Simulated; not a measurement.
Relaxed NbO2 (rutile):

```xyz
12
Lattice="9.7790 0.0000 0.0000 0.0000 4.8895 0.0000 0.0000 0.0000 2.8666" Properties=species:S:1:pos:R:3 pbc="T T T"
Nb     2.4447     2.4447     1.4333
Nb     7.3342     2.4447     1.4333
Nb     0.0000     0.0000     0.0000
Nb     4.8895     0.0000     0.0000
O      3.4778     3.4778     0.0000
O      8.3673     3.4778     0.0000
O      1.4117     1.4117     0.0000
O      6.3012     1.4117     0.0000
O      3.8564     1.0331     1.4333
O      8.7459     1.0331     1.4333
O      1.0331     3.8564     1.4333
O      5.9226     3.8564     1.4333
```

A phonon eigenvector at X = (0.5, 0.0, 0.0) is frozen into this cell: atom i moves by Q times the vector below, so Q is the largest atomic displacement, in Å. The cell is held. It is one choice among 2 degenerate patterns. (q is in reciprocal vectors of the primitive cell; the cell shown is doubled to hold the pattern.)

```csv
atom,x,y,z
Nb1,0.249,0.054,0.000
Nb2,-0.249,-0.054,0.000
Nb3,0.009,-0.002,0.000
Nb4,-0.009,0.002,0.000
O5,-0.369,0.554,0.000
O6,0.369,-0.554,0.000
O7,-0.430,0.595,0.000
O8,0.430,-0.595,0.000
O9,-0.797,-0.519,0.000
O10,0.797,0.519,0.000
O11,-0.827,-0.562,0.000
O12,0.827,0.562,0.000
```

These are LDA (plane waves to 420 eV, PAW, scalar-relativistic) values and carry that method's errors. k mesh 5×10×16 (Γ-centred), Fermi-Dirac smearing 0.05 eV. Energies are smeared free energies. Stress and pressure are positive under compression. With partly filled bands, energies and forces of such displacements shift with the k mesh and the smearing. NbO2 is run without spin polarisation and with no Hubbard U. NbO2 was relaxed with its symmetry unable to fall. This structure of NbO2 comes from the Materials Project and wasn't matched to a measured cell, so whether it has been observed is unchecked; the measured ambient cells at hand have space group No. 88. ΔE is measured from the undisplaced structure.

```json
[
 {"Q (Å)": "-0.180", "ΔE (eV/cell)": "0.681", "−dE/dQ from forces (eV/Å)": "7.859", "P (GPa)": "-1.2"},
 {"Q (Å)": "-0.150", "ΔE (eV/cell)": "0.466", "−dE/dQ from forces (eV/Å)": "6.428", "P (GPa)": "-0.8"},
 {"Q (Å)": "-0.120", "ΔE (eV/cell)": "0.295", "−dE/dQ from forces (eV/Å)": "5.034", "P (GPa)": "-0.6"},
 {"Q (Å)": "-0.090", "ΔE (eV/cell)": "0.164", "−dE/dQ from forces (eV/Å)": "3.698", "P (GPa)": "-0.3"},
 {"Q (Å)": "-0.060", "ΔE (eV/cell)": "0.072", "−dE/dQ from forces (eV/Å)": "2.424", "P (GPa)": "-0.1"},
 {"Q (Å)": "-0.030", "ΔE (eV/cell)": "0.018", "−dE/dQ from forces (eV/Å)": "1.199", "P (GPa)": "0.0"},
 {"Q (Å)": "0.000", "ΔE (eV/cell)": "0.000", "−dE/dQ from forces (eV/Å)": "0.000", "P (GPa)": "0.0"},
 {"Q (Å)": "0.030", "ΔE (eV/cell)": "0.018", "−dE/dQ from forces (eV/Å)": "-1.199", "P (GPa)": "0.0"},
 {"Q (Å)": "0.060", "ΔE (eV/cell)": "0.072", "−dE/dQ from forces (eV/Å)": "-2.424", "P (GPa)": "-0.1"},
 {"Q (Å)": "0.090", "ΔE (eV/cell)": "0.164", "−dE/dQ from forces (eV/Å)": "-3.698", "P (GPa)": "-0.3"},
 {"Q (Å)": "0.120", "ΔE (eV/cell)": "0.295", "−dE/dQ from forces (eV/Å)": "-5.034", "P (GPa)": "-0.6"},
 {"Q (Å)": "0.150", "ΔE (eV/cell)": "0.466", "−dE/dQ from forces (eV/Å)": "-6.428", "P (GPa)": "-0.8"},
 {"Q (Å)": "0.180", "ΔE (eV/cell)": "0.681", "−dE/dQ from forces (eV/Å)": "-7.859", "P (GPa)": "-1.2"}
]
```

Derived quantities:

The energy at Q = 0.180 Å comes out as 681 meV/cell. Space group of the distorted cell: Pm (No. 6), lowered from P4_2/mnm. Symmetry of the curve: even: the same for both signs. Shape of the curve: a single well with its minimum at or next to zero displacement. Harmonic wavenumber from the curvature (finite differences): 322 cm⁻¹. Wavenumber by perturbation theory (DFPT in the primitive cell, on the equivalent 10×10×16 k mesh): 322 cm⁻¹.

(For displaced atoms, the force is minus the slope of the energy, and its curvature is a force constant, which sets phonon frequencies.)
